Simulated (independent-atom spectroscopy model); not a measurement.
Simulated microprobe data: single-scattering Monte Carlo (8000 tracks, Dirac elastic cross sections, Joy-Luo stopping), k-ratios against notional pure-element standards, absorption on the way out, no fluorescence or Coster-Kronig feeding. H to Be give no line.

Q: At 20 keV and take-off angle 52.5° a compound of density 6.756 g/cm³ gives the k-ratios Zr Lα 0.580, Ga Kα 0.320. It holds only these elements. What is its simplest formula?

A: The composition follows by iterating the matrix correction: Zr₅Ga₃, with mass fractions Zr 68.6 %, Ga 31.4 %. The matrix corrections, mass fraction over k-ratio, are Zr 1.18, Ga 0.98; the escaping fractions of the generated X-rays are Zr 0.66, Ga 0.98.

Run: 1.1 s of CPU time on 1 thread of Intel(R) Xeon(R) Processor @ 2.60GHz (shared host), peak memory 0.87 GiB. The time includes the standards where they had not yet been cached.
